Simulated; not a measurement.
## Two states of KIrO$_{3}$

```xyz
10
Lattice="3.8805 0.0000 0.0000 0.0000 3.8805 0.0000 0.0000 0.0000 7.7610" Properties=species:S:1:pos:R:3 pbc="T T T"
Ir    0.0000    0.0000    0.0000
Ir    0.0000    0.0000    3.8805
O     1.9403    0.0000    0.0000
O     1.9403    0.0000    3.8805
O     0.0000    1.9403    0.0000
O     0.0000    1.9403    3.8805
O     0.0000    0.0000    1.9403
O     0.0000    0.0000    5.8208
K     1.9403    1.9403    1.9403
K     1.9403    1.9403    5.8208
```

Single point with r2SCAN, with U_eff = 1.23 eV on Ir d (all-electron-ortho-atomic projectors). Cutoff 500 eV, PAW datasets, 6×6×3 Γ-centred k mesh, fermi-dirac filling (width 0.0448 eV).

State A: Ir1 up, Ir2 up (collinear spin). State B: Ir1 up, Ir2 down, O3 up, O4 down, O5 up, O6 down (collinear spin).

Q: Compare the two self-consistent states.

A: State A is lower by 8.6 meV an atom at zero smearing; in free energy at this smearing B lies +9.3 meV an atom from A. So small a gap isn't resolved on this mesh where a state is a metal.

```json
{"state": "A", "free energy (meV/atom)": "0.0", "largest moment in a small sphere (μB)": "0.86", "net moment (μB/cell)": "4.31", "gap on mesh (eV)": "metal", "pressure (GPa)": "6.0", "largest force (eV/Å)": "0.00"}
{"state": "B", "free energy (meV/atom)": "9.3", "largest moment in a small sphere (μB)": "0.69", "net moment (μB/cell)": "0.00", "gap on mesh (eV)": "metal", "pressure (GPa)": "4.8", "largest force (eV/Å)": "0.00"}
```

Origin: a known structure type with other elements, at an estimated volume, so it need not be a known compound.

Cost: of two timed runs behind this (inputs of 10 atoms), the shorter needed 67 s of wall time and the longer 77 s, on 2 threads (processor not recorded). The program was a development build.
